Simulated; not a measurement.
Li$_{3}$BrO:
```
CELL_PARAMETERS angstrom
      3.98695     0.00000     0.00000
      0.00000     3.98695     0.00000
      0.00000     0.00000     3.98695
ATOMIC_POSITIONS crystal
  Li 0.50000 0.00000 0.00000
  Li 0.00000 0.50000 0.00000
  Li 0.00000 0.00000 0.50000
  Br 0.50000 0.50000 0.50000
  O  0.00000 0.00000 0.00000
```

Relaxed with PBE. Special points in fractions of this cell's reciprocal vectors: Γ (0.000, 0.000, 0.000); X (0.000, 0.500, 0.000); M (0.500, 0.500, 0.000); R (0.500, 0.500, 0.500).

**Question.** List the band energies nearest the valence-band maximum at these points for PBE (plane waves, PAW).

**Answer.** In eV from the valence-band maximum; about four levels below and three above (degenerate sets whole), none deeper than 8.9 eV; points with the same levels are listed once.

| k | below | above |
|---|---|---|
| Γ | -2.91 -2.91 -2.91 -0.41 -0.41 -0.41 | 4.40 6.16 6.16 |
| X | -2.16 -2.16 -1.15 -1.15 -1.05 | 5.73 6.05 8.21 8.21 |
| M | -1.89 -0.95 0.00 0.00 | 4.40 5.91 7.23 7.23 |
| R | -3.64 -3.64 -3.64 -0.86 -0.86 -0.86 | 7.97 7.97 7.97 |

Space group Pm-3m (anti-perovskite). The first step of the workflow began from a Materials Project structure, measured or hypothetical; the Crystallography Open Database files this formula in space group No. 221, but the cells were not matched. Whether it is the stable phase at ambient conditions was not checked. The PBE relaxation kept the symmetry of its start; its stability against distortions is not shown here. Scalar-relativistic: spin–orbit coupling is off unless named, which matters more the heavier the elements.

Potentials: the later of the program's two PAW sets.
